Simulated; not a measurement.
# AcS, relaxed from a wurtzite start to space group P6_3/mmc (read at 0.02 Å)

Computed with an electronic-structure code (plane waves, PAW, 600 eV cutoff): PBEsol, scalar-relativistic, no spin polarisation, 8×8×6 k-mesh, Gaussian smearing of 0.05 eV. The datasets are the program's generated set soft_2.

```cif
data_structure
_symmetry_space_group_name_H-M 'P 1'
_symmetry_Int_Tables_number 1
_cell_length_a 5.0643
_cell_length_b 5.0643
_cell_length_c 5.9889
_cell_angle_alpha 90.000
_cell_angle_beta 90.000
_cell_angle_gamma 120.000
_cell_volume 133.02
loop_
_atom_site_label
_atom_site_type_symbol
_atom_site_fract_x
_atom_site_fract_y
_atom_site_fract_z
_atom_site_occupancy
Ac1 Ac 0.66667 0.33333 0.06260 1
Ac2 Ac 0.33333 0.66667 0.56260 1
S1 S 0.66667 0.33333 0.56260 1
S2 S 0.33333 0.66667 0.06260 1
```

The structure was built from a prototype; whether the compound forms in it isn't claimed.

Cell and atoms are those of this level's equilibrium.

Path: Γ–M–K–Γ–A–L–H–A | L–M | H–K, with Γ = (0.000, 0.000, 0.000), M = (0.500, 0.000, 0.000), K = (0.333, 0.333, 0.000), A = (0.000, 0.000, 0.500), L = (0.500, 0.000, 0.500), H = (0.333, 0.333, 0.500) in reciprocal vectors of the calculation's cell.

**Question.** Is it a metal or an insulator, and if it has a gap, where are the band edges on this path?

**Answer.** A metal: bands cross the Fermi level.

Levels between -6 and 5 eV from the Fermi level at the path's named points:
| point | below E_F (eV) | above E_F (eV) |
| --- | --- | --- |
| Γ | -4.57 -4.57 -4.24 -4.24 -3.38 -3.22 -0.79 -0.03 -0.03 | 1.66 2.33 2.33 2.35 3.34 4.01 4.01 4.45 4.45 4.68 4.78 |
| M | -4.58 -4.50 -3.67 -3.62 -3.54 -3.47 -0.64 -0.19 -0.12 | 1.75 2.12 2.30 2.88 2.96 3.48 3.63 4.01 4.29 4.35 4.37 4.39 4.81 |
| K | -4.64 -4.64 -3.56 -3.56 -3.39 -3.34 -1.37 -0.77 | 1.66 1.66 1.70 2.51 2.51 3.16 3.16 3.50 4.22 4.22 4.25 4.46 4.46 4.75 4.75 |
| A | -4.97 -4.97 -4.55 -4.55 -4.55 -4.55 | 0.31 0.31 2.08 2.08 2.08 2.08 3.65 3.65 3.65 3.65 4.67 4.67 4.86 4.86 4.86 4.86 4.91 4.91 |
| L | -5.40 -5.40 -4.41 -4.41 -3.76 -3.76 | 0.42 0.42 1.55 1.55 2.35 2.35 2.44 2.44 3.75 3.75 4.59 4.59 4.73 4.73 4.88 4.88 |
| H | -5.45 -5.45 -4.47 -4.47 -3.56 -3.56 -0.18 -0.18 | 1.44 1.44 3.21 3.21 3.25 3.25 3.63 3.63 3.71 3.71 4.62 4.62 4.78 4.78 4.80 4.80 |

A formal count (Ac³⁺, S²⁻) leaves 1 electron a formula unit beyond the anions' closed shells. It goes into the bands above the anion p states, which fits the metal found.

Run time: 18 s on 4 threads of Intel(R) Xeon(R) Platinum 8375C CPU @ 2.90GHz (Ice Lake), on a shared host, peak memory 1.3 GiB.

These numbers lack spin–orbit coupling.
